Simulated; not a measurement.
thiophene on a (100) slab of Al (Fm-3m (No. 225)), 4 planes, outer planes Al (top) and Al (bottom), 1 a cell of 71.4 Å², relaxed and still whole (its atoms last):

```yaml
crystal:
  lattice:
    - [8.44864, 0.00000, 0.00000]
    - [0.00000, 8.44864, 0.00000]
    - [0.00000, 0.00000, 26.86519]
  atoms:
    - { symbol: Al, position: [0.16667, 0.16667, 0.29778] }
    - { symbol: Al, position: [0.16667, 0.50000, 0.29778] }
    - { symbol: Al, position: [0.16667, 0.83333, 0.29778] }
    - { symbol: Al, position: [0.50000, 0.16667, 0.29778] }
    - { symbol: Al, position: [0.50000, 0.50000, 0.29778] }
    - { symbol: Al, position: [0.50000, 0.83333, 0.29778] }
    - { symbol: Al, position: [0.83333, 0.16667, 0.29778] }
    - { symbol: Al, position: [0.83333, 0.50000, 0.29778] }
    - { symbol: Al, position: [0.83333, 0.83333, 0.29778] }
    - { symbol: Al, position: [0.33333, 0.33333, 0.37191] }
    - { symbol: Al, position: [0.33333, 0.66667, 0.37191] }
    - { symbol: Al, position: [0.33333, 0.00000, 0.37191] }
    - { symbol: Al, position: [0.66667, 0.33333, 0.37191] }
    - { symbol: Al, position: [0.66667, 0.66667, 0.37191] }
    - { symbol: Al, position: [0.66667, 0.00000, 0.37191] }
    - { symbol: Al, position: [0.00000, 0.33333, 0.37191] }
    - { symbol: Al, position: [0.00000, 0.66667, 0.37191] }
    - { symbol: Al, position: [0.00000, 0.00000, 0.37191] }
    - { symbol: Al, position: [0.50169, 0.49931, 0.45424] }
    - { symbol: Al, position: [0.50135, 0.83282, 0.45430] }
    - { symbol: Al, position: [0.50114, 0.16572, 0.45425] }
    - { symbol: Al, position: [0.83433, 0.49933, 0.45417] }
    - { symbol: Al, position: [0.83443, 0.83301, 0.45432] }
    - { symbol: Al, position: [0.83416, 0.16602, 0.45441] }
    - { symbol: Al, position: [0.16813, 0.49944, 0.45394] }
    - { symbol: Al, position: [0.16786, 0.83283, 0.45431] }
    - { symbol: Al, position: [0.16753, 0.16607, 0.45430] }
    - { symbol: Al, position: [0.66876, 0.66503, 0.53293] }
    - { symbol: Al, position: [0.66772, 0.99882, 0.53245] }
    - { symbol: Al, position: [0.66705, 0.33270, 0.53275] }
    - { symbol: Al, position: [0.00205, 0.66654, 0.53188] }
    - { symbol: Al, position: [0.00101, 0.99987, 0.53284] }
    - { symbol: Al, position: [0.00068, 0.33313, 0.53235] }
    - { symbol: Al, position: [0.33521, 0.66565, 0.53219] }
    - { symbol: Al, position: [0.33484, 0.99909, 0.53274] }
    - { symbol: Al, position: [0.33359, 0.33238, 0.53199] }
    - { symbol: C, position: [0.61097, 0.61189, 0.65763] }
    - { symbol: C, position: [0.55880, 0.45182, 0.65771] }
    - { symbol: C, position: [0.68252, 0.34588, 0.65912] }
    - { symbol: S, position: [0.86230, 0.44156, 0.66065] }
    - { symbol: C, position: [0.77350, 0.62451, 0.65905] }
    - { symbol: H, position: [0.53204, 0.71353, 0.65619] }
    - { symbol: H, position: [0.43515, 0.41619, 0.65617] }
    - { symbol: H, position: [0.67796, 0.21753, 0.65929] }
    - { symbol: H, position: [0.84563, 0.73078, 0.65880] }
```

All numbers below come from DFT PBE+D3(BJ), scalar-relativistic, plane waves, PAW. Plane waves to 420 eV, a k mesh through Γ of 3×3×1 on the computed 45-atom cell and Gaussian smearing (0.10 eV); no spin polarisation. The cell repeats along c with a dipole correction in the vacuum.

It binds with 0.45 eV a molecule against the clean slab and the free molecule (no zero-point or thermal terms); its shortest contact is C–Al 3.40 Å. Take first-order desorption with no barrier to adsorption, no reaction on the face and an assumed prefactor of 10^13 s⁻¹.

Question: How long does a molecule stay at 300 K?

Answer: τ = ν⁻¹·exp(E/k_BT) with k_BT = 0.0259 eV: E/k_BT = 17.4, so τ ≈ 4×10^-6 s. At about one hit a site a second (10⁻⁶ mbar) the coverage is near τ × 1 s⁻¹, so a layer needs roughly 3×10^-1 mbar.

Question: Where does its peak lie in a desorption experiment heated at 5 K/s?

Answer: The peak obeys E/(k_B·T_p²) = (ν/β)·exp(−E/k_BT_p). Solving gives T_p ≈ 174 K (E/k_BT_p = 30.1). An error of 0.1 eV in E moves it by about 39 K, and larger molecules have larger prefactors, which lowers it.

Question: Is this physisorption or chemisorption?

Answer: The contact of 3.40 Å is 1.73 times the sum of covalent radii, and deformation and lateral interaction add up to 0.00 eV; about 0.05 e cross the plane between them. This is physisorption.

Wall-clock times, where recorded: PBE+D3(BJ) cell relaxation, 2.6 s on 2 threads; PBE+D3(BJ) single point (3 runs, 9 to 45 atoms), 7.5 to 37 s each on 4 threads; PBE+D3(BJ) relaxation (5 runs, 9 to 45 atoms), 34 s to 21 min each on 4 threads. They ran on various Arm Neoverse and Intel Xeon processors. Launch command of the longest: `dft run input.yaml --threads 4 --pin off --max-ram 10240MiB --backend cpu --events-out ev --progress --plain --runs-dir out`. The times give a sense of scale, and aren't a controlled comparison. The hosts were shared, so the times are rough. The program was a development build.
